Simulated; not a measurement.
Ti2As and its competing phases

Level of theory: DFT PBE, scalar-relativistic, plane waves, PAW. All cells share a 420 eV cutoff and Γ-centred k meshes spaced about 0.3 Å⁻¹ or finer (0.25 for metals, 2π included). No spin polarisation.

Formation energies are uncorrected and refer to the elements' standard structures at the same level.

Temperature and zero-point effects are left out. The reference form of As is held partly by dispersion forces, which this level lacks.

The competitors are the elements and 4 reference phases of this chemical system (from databases or known types: Ti3As, Ti4As3, Ti5As3, TiAs), relaxed at the same level; other known phases may be missing.

The candidate was reached from: MnBi2 type (I4/mcm).

```cif
data_structure
_symmetry_space_group_name_H-M 'I4/mcm'
_symmetry_Int_Tables_number 140
_cell_length_a 6.0729
_cell_length_b 6.0729
_cell_length_c 5.2742
_cell_angle_alpha 90.000
_cell_angle_beta 90.000
_cell_angle_gamma 90.000
_cell_volume 194.52
loop_
_atom_site_label
_atom_site_type_symbol
_atom_site_symmetry_multiplicity
_atom_site_Wyckoff_symbol
_atom_site_fract_x
_atom_site_fract_y
_atom_site_fract_z
_atom_site_occupancy
Ti1 Ti 8 h 0.15501 0.65501 0.00000 1
As1 As 4 a 0.00000 0.00000 0.25000 1
```

**Question.** Into what would it decompose?

**Answer.** Its formation energy is -0.706 eV/atom. The lowest competing mixture at this composition is this:

```
 phase      space group             source  share of atoms  ΔE_f (eV/atom)
 Ti3As  P4_2/n (No. 86)  Materials Project          0.3333          -0.668
Ti5As3    Pnma (No. 62)  Materials Project          0.6667          -0.887
```

The mixture lies at -0.814 eV/atom, and the candidate lies 108 meV/atom above it. The candidate matches no cell in the subsets of the Crystallography Open Database and the Materials Project at hand. It is metastable at best. Phonons aren't part of this comparison.
